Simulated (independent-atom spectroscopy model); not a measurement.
Angle-resolved photoemission from 1.3 nm WO₃ on Si

Simulated: angle-resolved photoelectron peak ratio of a uniform film on a substrate, with effective attenuation lengths from TPP-2M inelastic mean free paths (nominal band gaps) corrected for elastic scattering by the single-scattering albedo, Dirac-Hartree-Slater cross sections, magic-angle geometry in the dipole approximation. Angles are from the surface normal. Film WO₃ (6.65 g/cm³) on Si (2.33 g/cm³), photon energy 1486.7 eV, peaks W 4d5/2 (film) and Si 2s (substrate).

Attenuation lengths: 1.83 nm for the film peak in the film, 1.94 nm for the substrate peak in the film and 2.75 nm in the substrate.

The ratio is R = R∞·[1 − exp(−d/(L_f cos θ))]/exp(−d/(L_s cos θ)), with L_f and L_s the first two lengths and R∞ = 2.316 the ratio of the bulk signals, which holds the third.

```
emission angle (°)  film/substrate ratio
                 0                  2.31
                10                  2.36
                20                  2.51
                30                  2.82
                40                  3.37
                45                  3.80
                50                  4.40
                55                  5.30
```
